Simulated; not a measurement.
**TlF**

```xyz
2
Lattice="0.0000 3.0790 3.0790 3.0790 0.0000 3.0790 3.0790 3.0790 0.0000" Properties=species:S:1:pos:R:3 pbc="T T T"
Tl    0.0000    0.0000    0.0000
F     1.5395    1.5395    1.5395
```

Atom numbers follow the list: Tl1, F2.

The structure comes from a relaxation in the same program, started in the zincblende type, and has space group F-43m. Whether it is a known phase or the ground state wasn't checked.

No spin–orbit coupling, which matters for the heavy atoms here.

Methods: DFT, PBE, all-electron LAPW, scalar-relativistic; DFT, PBE, PAW with the program's default frozen-core files, scalar-relativistic.

For LAPW: a Γ-centred 13×13×13 k mesh, Fermi–Dirac smearing of 0.05 eV, basis error target 0.5 meV/atom, no spin polarisation. PAW takes a cutoff of 420 eV at this cell. The runs share mesh, smearing and spin set-up. Values come from LAPW unless marked.

```
Volume per atom       : 197.0 bohr³
Pressure at this cell : 0.02 GPa
```

Band gap: what does the calculation give?

3.19 eV, direct at X (-0.5, -0.5, 0).

Give the computed value. Bader charges (from the PAW run).

Tl1 +0.80, F2 -0.80 e.

Predict this quantity. Löwdin charges (with 0.03 e of the cell spilling out of the atomic basis, so their sizes and signs hang on that basis).

Tl1 0.54, F2 -0.51 e.

Of two timed runs behind this (inputs of 2 atoms), the shorter took 18 s of wall time and the longer 54 s, on one thread (processor not recorded). The program was a development build.
